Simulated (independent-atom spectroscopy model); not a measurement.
**Angle-resolved photoemission from 12 nm TaN on SiO₂**

Model calculation of the angle-resolved photoelectron peak ratio of a uniform film on a substrate, with effective attenuation lengths from TPP-2M inelastic mean free paths (nominal band gaps) corrected for elastic scattering by the single-scattering albedo, Dirac-Hartree-Slater cross sections, magic-angle geometry in the dipole approximation. Angles are from the surface normal. Film TaN (12.86 g/cm³) on SiO₂ (2.2 g/cm³), photon energy 5414.7 eV, peaks Ta 3d5/2 (film) and Si 1s (substrate).

Attenuation lengths: 3.63 nm for the film peak in the film, 3.53 nm for the substrate peak in the film and 8.08 nm in the substrate.

The ratio is R = R∞·[1 − exp(−d/(L_f cos θ))]/exp(−d/(L_s cos θ)), with L_f and L_s the first two lengths and R∞ = 2.799 the ratio of the bulk signals, which holds the third.

| emission angle (°) | film/substrate ratio |
| --- | --- |
| 0 | 80.4 |
| 10 | 84.9 |
| 20 | 101 |
| 30 | 138 |
| 40 | 232 |
